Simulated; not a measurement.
**Kick test of a cell of HoAg₂**

The cell was found from a structure generator's guess, not taken from experiment.

Theory: DFT PBE, scalar-relativistic, plane waves, PAW, and for the lanthanide a 4f-in-core norm-conserving potential. Plane waves to 690 eV, a k mesh through Γ of 12×12×10 on the computed 3-atom cell and Gaussian smearing (0.10 eV); no spin polarisation.

The cell below (3 atoms, space group P6/mmm (No. 191)) is relaxed within its symmetry.

```
Ho Ag
1.0
     4.74538    0.00000    0.00000
    -2.37269    4.10962    0.00000
     0.00000    0.00000    3.36247
Ho Ag
1 2
Direct
  0.00000 0.00000 0.50000
  0.66667 0.33333 0.00000
  0.33333 0.66667 0.00000
```

For the test a repeat of it with 6 atoms (edges 4.75, 4.75, 6.72 Å) was strained at random (σ = 1.5 % a component), the atoms were moved at random (σ = 0.05 Å), and all was relaxed again on a coarse 6×6×4 mesh (in the run’s order of axes) with 0.20 eV smearing, with no symmetry imposed.

Question: Does it come back?

Answer: It returns, within 2 meV/atom of the unmoved cell on that mesh and with the same symmetry when read at 0.1 Å (P-1 at 0.01 Å, so small strains and shifts remain). No instability shows in this cell; modes of other wave vectors, which need another repeat, aren't tested.

The lanthanide is trivalent by construction, without f bands, f moments or other valences.

Wall times, where recorded: PBE single point (6 atoms), 16 s; PBE cell relaxation (2 runs, 3 to 6 atoms), 1.8 to 7.4 min each. They ran on one thread of Arm Neoverse V2. Launch command: `dft run input.yaml --threads 1 --pin off --max-ram 2816MiB --backend cpu --events-out ev --progress --plain --runs-dir out`. This isn't a like-for-like benchmark. The hosts were shared, and the program was a development build.
